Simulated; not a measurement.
The cell whose phonons are given is a generated cell of Sn: the first start was made by placing the elements on the sites of a structure type, and the end was not matched to a known phase here, so it may be hypothetical. Known forms of Sn include space group No. 141, 227.

Phonons of a relaxed structure of Sn by density-functional perturbation theory (low response-accuracy setting, no LO–TO term) at Γ and zone-boundary points with q components 0 or ½ of the primitive reciprocal vectors. Calculation: PBEsol (plane waves to 420 eV, PAW, scalar-relativistic). Γ-centred k-mesh 14×14×12, Fermi–Dirac smearing 0.05 eV. The values are rounded to 5 cm⁻¹; in metals and narrow-gap cells they move by 10 % and more with mesh and smearing.

```xyz
1
Lattice="3.2043 0.0000 0.0000 -1.6022 2.7750 0.0000 0.0000 0.0000 3.0270" Properties=species:S:1:pos:R:3 pbc="T T T"
Sn     0.0000     0.0000     1.5135
```

Space group P6/mmm (No. 191), AFLOW prototype A_hP1_191_a (A_f, as in Sn).

```
q            wavenumbers (cm⁻¹; i marks imaginary)
-----------  -------------------------------------
Γ                                           0 (×3)
M (½, 0, 0)                            20, 45, 125
A (0, 0, ½)                           20 (×2), 150
L (½, 0, ½)                            25, 95, 130
```

Q: What do these wavenumbers say about the structure?

A: No instability shows at these points (nothing beyond 15i cm⁻¹, the threshold used here). Other wavevectors were not sampled, so this does not prove stability.

No spin polarisation in the result.
